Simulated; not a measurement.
A scan (energy against volume; even scaling of the relaxed cell, symmetry kept) gave these values. Computed with PBE (plane waves to 420 eV, PAW, scalar-relativistic).

| Property | Value |
|---|---|
| Bulk modulus B₀ (third-order Birch-Murnaghan fit) | 70.2 GPa |
| Pressure derivative B₀′ (fit) | 3.2 |
| Equilibrium volume of the fit | 28.43 Å³/atom |

Question: Of these crystals, all scanned alike, which one is it?
A. Hf₃N₄ (space group I-43d)
B. PbS (rock salt)
C. hypothetical Ta (diamond)
D. hypothetical C (space group Pm-3n)

Answer: C, hypothetical Ta (diamond). The others have, for the bulk modulus: Hf3N4 198 GPa, C 149 GPa, PbS 52.7 GPa

All were relaxed with their symmetry unable to fall. C was placed on the given prototype; in this space group it isn't among the measured cells at hand, so it is a hypothetical phase, unless it forms under other conditions; the measured ambient cells at hand have space group No. 194 or 225 or 227. Hf3N4 is run without spin polarisation. Spin-orbit coupling is left out. Ta is run without spin polarisation. Ta was placed on the diamond prototype; in this space group it isn't among the measured cells at hand, so it is a hypothetical phase, unless it forms under other conditions; the measured ambient cells at hand have space group No. 229. The relaxation of PbS began in Pnma and ended in this group.

(A scan under strain: stresses follow from slopes of the energy per volume, elastic moduli from its curvatures.)
